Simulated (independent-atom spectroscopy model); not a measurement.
**X-ray reflectivity of W / V / MgO**

Calculated: specular X-ray reflectivity by Parratt recursion with Névot-Croce roughness and Henke factors; no beam divergence or background; θ is the grazing angle of incidence, not 2θ. Photon energy 8047.8 eV; layers from the top.

```
layer  density (g/cm³)  thickness (nm)  roughness of its top (nm)
    W            17.16            46.6                        0.5
    V             6.09            14.1                       0.11
  MgO             3.58       substrate                       0.37
```

```csv
θ (°),log₁₀ R
0.07,-0.01
0.09,-0.01
0.11,-0.02
0.13,-0.02
0.15,-0.02
0.17,-0.03
0.19,-0.03
0.21,-0.03
0.23,-0.04
0.25,-0.04
0.27,-0.05
0.29,-0.05
0.31,-0.06
0.33,-0.06
0.35,-0.07
0.37,-0.08
0.39,-0.08
0.41,-0.10
0.43,-0.11
0.45,-0.13
0.47,-0.15
0.49,-0.20
0.51,-0.28
0.53,-0.44
0.55,-0.64
0.57,-0.77
0.59,-0.97
0.61,-1.01
0.63,-1.15
0.65,-1.33
0.67,-1.25
0.69,-1.45
0.71,-1.64
0.73,-1.46
0.75,-1.62
0.77,-1.93
0.79,-1.73
0.81,-1.72
0.83,-2.02
0.85,-2.12
0.87,-1.94
0.89,-1.96
0.91,-2.28
0.93,-2.40
0.95,-2.09
0.97,-2.12
0.99,-2.60
1.01,-2.59
1.03,-2.22
1.05,-2.32
1.07,-2.83
1.09,-2.77
1.11,-2.45
1.13,-2.50
1.15,-2.84
1.17,-3.09
1.19,-2.74
1.21,-2.59
1.23,-2.82
1.25,-3.49
```

The reflectivity stays below one half from 0.53° on. Away from its ends the grid shows 8 minima deeper than 0.02 in log₁₀ R, and log₁₀ R is -3.5 at 1.25°. Above the critical angle this step would barely resolve the fastest fringes.
